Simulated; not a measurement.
One crystal and one scan (scan of one atom of the cell) at two levels, PBE (plane waves to 420 eV, PAW, scalar-relativistic) and PBEsol (plane waves to 420 eV, PAW, scalar-relativistic), each from its own relaxed cell and on its own mesh. The cell shown is that of PBE.

Starting cell, NbN (rock salt):

```xyz
2
Lattice="0.0000 2.2106 2.2106 2.2106 0.0000 2.2106 2.2106 2.2106 0.0000" Properties=species:S:1:pos:R:3 pbc="T T T"
N      0.0000     0.0000     0.0000
Nb     2.2106     2.2106     2.2106
```

Scan: atom 2 (Nb, nearest neighbour N at 2.211 Å; its periodic images, 3.1 Å or more away, move with it) is displaced along Cartesian [110], direction (0.707, 0.707, 0.000) in Cartesian axes, by s. The other atoms stay.

E stands for the smeared free energy. NbN is run without spin polarisation. NbN was relaxed with its symmetry unable to fall. The PAW data are the program's earlier set. This is a high-temperature form of NbN. With partly filled bands, energies and forces of such displacements shift with the k mesh and the smearing. Percentages come from the unrounded values.

Results of PBE:

- Lattice constant a (Å) = 4.421
- Force constant k = d²E/ds² at s = 0 (finite differences) (eV/Å²) = 6.92
- Zone-centre optical wavenumber from k (cm⁻¹) = 393
- Shape of the curve = a single well with its minimum at or next to zero displacement

### Question
Estimate the PBEsol values.

### Answer
```csv
quantity,PBEsol,PBE − PBEsol
Lattice constant a (Å),4.380,+0.041 (+0.9 %)
Force constant k = d²E/ds² at s = 0 (finite differences) (eV/Å²),7.64,-0.72 (-9.4 %)
Zone-centre optical wavenumber from k (cm⁻¹),413,-20 (-4.8 %)
```

PBE gives the higher value for: lattice constant a. PBE gives the lower value for: force constant k = d²E/ds² at s = 0; zone-centre optical wavenumber from k. Both give the same shape of the curve: a single well with its minimum at or next to zero displacement. Neither level is exact: the differences show how much the result hangs on the functional.

(For displaced atoms, the force is minus the slope of the energy, and its curvature is a force constant, which sets phonon frequencies.)
